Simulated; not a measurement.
## From a trial cell to the properties of PaN₂ in the CdI2-type structure

Level of theory: DFT, PBEsol, scalar-relativistic, collinear spin; plane waves to 420 eV with PAW datasets, 10×10×6 k-mesh, Gaussian smearing of 0.05 eV; PAW files: the program's generated set soft_2.

The start was a prototype's sites filled with these elements, not a measured cell.

Starting cell:

```xyz
3
Lattice="3.7826 0.0000 0.0000 -1.8913 3.2759 0.0000 0.0000 0.0000 6.1022" Properties=species:S:1:pos:R:3 pbc="T T T"
Pa    0.0000    0.0000    0.0000
N     0.0000    2.1839    1.5378
N     1.8913    1.0920    4.5644
```

Starting moments (μB, in the order of the atoms): 1.0, 0.0, 0.0.

The steps in volume:

```tsv
run	level	k-mesh	kind	V (Å³/atom)	P (GPa)	E − E(final) (meV/atom)	gap on the mesh (eV)	largest moment (μB)
1	PBEsol	6×6×4	fixed cell	25.21	-27.0	–	metal	0.54
2	PBEsol	6×6×4	shape and atoms relaxed, volume fixed	25.21	0.0	–	metal	0.00
3	PBEsol	10×10×6	shape and atoms relaxed, volume fixed	25.21	0.0	0.0	metal	0.00
```

The final structure (symmetry read at 0.01 Å). It takes space group P-3m1 (No. 164, trigonal). Conventional cell: a = 3.626 Å, b = 3.626 Å, c = 6.640 Å, α = 90.00°, β = 90.00°, γ = 120.00°. Pa (site symmetry -3m) is surrounded by 6 N at 2.24 Å. Around N (site symmetry 3m) lie 3 Pa at 2.24 Å. (Neighbours are counted to 15 % beyond the shortest distance.)

```csv
atom,site,symmetry,x,y,z
Pa,1a,-3m.,0.0000,0.0000,0.0000
N,2d,3m.,0.3333,0.6667,0.1188
```

- At the final geometry the gap, band path included, is zero (metallic) and no site carries a moment.
- Against the elements' standard states, run alike and uncorrected, the formation energy is -0.77 eV/atom.
- The runs in the table took roughly 2.3 core-minutes.

**Reading the result.**

With 23 valence electrons in the calculation's cell and no magnetic order, the bands, two electrons each, can't all be full or empty: band theory demands a metal. (Only strong correlation, outside this picture, could make a Mott insulator of it.)

These numbers lack spin–orbit coupling. The run wasn't fully tested for a lower electronic state. The starting moments died out; a magnetic state reached from other starts isn't excluded. The structure is built of weakly bound layers, and this functional has no dispersion term, so their spacing and all that hangs on it (volume, the soft elastic constants, low modes, dielectric constants) are poorly given.
